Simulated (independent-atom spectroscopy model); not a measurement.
## Angle-resolved photoemission from 1.9 nm SiO₂ on SiC

Simulated: angle-resolved photoelectron peak ratio of a uniform film on a substrate, with effective attenuation lengths from TPP-2M inelastic mean free paths (nominal band gaps) corrected for elastic scattering by the single-scattering albedo, Dirac-Hartree-Slater cross sections, magic-angle geometry in the dipole approximation. Angles are from the surface normal. Film SiO₂ (1.99 g/cm³) on SiC (3.21 g/cm³), photon energy 1486.7 eV, peaks O 1s (film) and C 1s (substrate).

Attenuation lengths: 2.67 nm for the film peak in the film, 3.25 nm for the substrate peak in the film and 2.32 nm in the substrate.

The ratio is R = R∞·[1 − exp(−d/(L_f cos θ))]/exp(−d/(L_s cos θ)), with L_f and L_s the first two lengths and R∞ = 2.803 the ratio of the bulk signals, which holds the third.

```
emission angle (°)  film/substrate ratio
                 0                  2.56
                10                  2.61
                20                  2.77
                30                  3.08
                40                  3.63
                45                  4.06
                50                  4.65
                55                  5.51
```
